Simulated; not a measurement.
InMo2N:
```yaml
crystal:
  lattice:
    - [3.17678, 0.00000, 0.00000]
    - [-1.58839, 2.75117, 0.00000]
    - [0.00000, 0.00000, 13.26584]
  atoms:
    - { symbol: In, position: [0.33333, 0.66667, 0.75000] }
    - { symbol: In, position: [0.66667, 0.33333, 0.25000] }
    - { symbol: Mo, position: [0.33333, 0.66667, 0.07567] }
    - { symbol: Mo, position: [0.66667, 0.33333, 0.57567] }
    - { symbol: Mo, position: [0.66667, 0.33333, 0.92433] }
    - { symbol: Mo, position: [0.33333, 0.66667, 0.42433] }
    - { symbol: N, position: [0.00000, 0.00000, 0.00000] }
    - { symbol: N, position: [0.00000, 0.00000, 0.50000] }
```

Relaxed with PBEsol. Special points in fractions of this cell's reciprocal vectors: Γ (0.000, 0.000, 0.000); M (0.500, 0.000, 0.000); K (0.333, 0.333, 0.000); A (0.000, 0.000, 0.500); L (0.500, 0.000, 0.500); H (0.333, 0.333, 0.500).

List the band energies nearest the Fermi level at these points for DFT-PBEsol with PAW potentials.

In eV from the Fermi level; about four levels below and three above (degenerate sets whole), none deeper than 8.9 eV; points with the same levels are listed once.

```tsv
k	below	above
Γ	-0.20 -0.20 -0.06 -0.06	1.03 1.09 1.37 1.37
M	-2.41 -0.16 -0.11 -0.04	0.43 0.57 0.82
K	-0.83 -0.83 -0.50 -0.50 -0.14	0.88 1.57 1.57
A	-0.13 -0.13 -0.13 -0.13	1.04 1.04 1.38 1.38 1.38 1.38
L	-2.47 -2.47 -0.11 -0.11	0.03 0.03 0.63 0.63
H	-1.57 -1.57 -1.25 -1.25	0.07 0.07 1.09 1.09
```

Space group P6_3/mmc. The start of the workflow was typed in or built on a structure type; neither database checked (COD, Materials Project) lists it. Its standing as an ambient phase is unchecked. The cell was relaxed with PBEsol under the symmetry of its start. At this level the phase is mechanically unstable. The workflow began spin-polarised and lost its moments. Scalar-relativistic: spin–orbit coupling is off unless named, which matters more the heavier the elements.

Potentials: the earlier of the program's two PAW sets. The files were generated under PBE; for other functionals the program regenerates the frozen cores, and for LDA and PBEsol the local potential too.
